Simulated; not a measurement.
# Hypothetical Ru (diamond), energy against volume

hypothetical Ru (diamond), conventional cell a = b = c = 5.3907 Å, α = β = γ = 90.00°. The calculation uses the primitive cell of 2 atoms, to which meshes and values per cell refer.

E(V) scan at fixed shape, V₀ the volume above. Symmetry pins the atoms to their sites.

The numbers are results of PBEsol (plane waves to 420 eV, PAW, scalar-relativistic), not measurements. k mesh 15×15×15 (Γ-centred), Fermi-Dirac smearing 0.05 eV. Energies are smeared free energies. Stress and pressure are positive under compression. Ru is run without spin polarisation. Ru was placed on the diamond prototype; in this space group it isn't among the measured cells at hand, so it is a hypothetical phase, unless it forms under other conditions; the measured ambient cells at hand have space group No. 194. Ru was relaxed with its symmetry unable to fall. The zero of ΔE is the relaxed starting cell.

```csv
V/V₀,ΔE (meV/atom),P (GPa)
0.900,136,24.5
0.925,73,17.1
0.950,31,10.5
0.975,7,4.9
1.000,0,0.0
1.025,7,-4.3
1.050,25,-7.9
1.075,55,-11.1
1.100,93,-13.9
```

What the scan shows:

Pressure at the smallest volume: 24.5 GPa
Energy cost of the largest compression: 136 meV/atom
Energy cost of the largest expansion: 93 meV/atom
Bulk modulus B₀ (third-order Birch-Murnaghan fit): 182 GPa
Pressure derivative B₀′ (fit): 4.7
Equilibrium volume of the fit: 19.58 Å³/atom
Pressure for 5 % compression (fit): 10.5 GPa

The 9 points together took roughly 50 core-seconds.

(A scan under strain: stresses follow from slopes of the energy per volume, elastic moduli from its curvatures.)
